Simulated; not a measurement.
Given:

MgS:
```xyz
2
Lattice="0.0000 2.8487 2.8487 2.8487 0.0000 2.8487 2.8487 2.8487 0.0000" Properties=species:S:1:pos:R:3 pbc="T T T"
S      4.2731     4.2731     4.2731
Mg     0.0000     0.0000     0.0000
```

This is the PBE-relaxed structure.

**Question.** All from PBE in a plane-wave PAW code, unless another level is named. Estimate the electronic dielectric constant ε∞ (DFPT).

**Answer.** 4.04.

**Question.** Give the Bader charges.

**Answer.** S -1.63, Mg +1.63 e.

**Question.** And the Born charges (a third of the trace)?

**Answer.** S -1.90, Mg +1.90 e.

**Question.** Next, the largest static χ(2) component?

**Answer.** 5.4 pm/V.

Space group F-43m (zinc blende). The cell is a constructed one: a structure type filled with these elements; the Crystallography Open Database copy checked does not list it. COD files the formula under space group No. 225, so this cell is another polymorph or a model. Its standing as an ambient phase is unchecked. The cell was relaxed with PBE under the symmetry of its start; phonons on a q-mesh show no instability.

Potentials: the later of the program's two PAW sets.
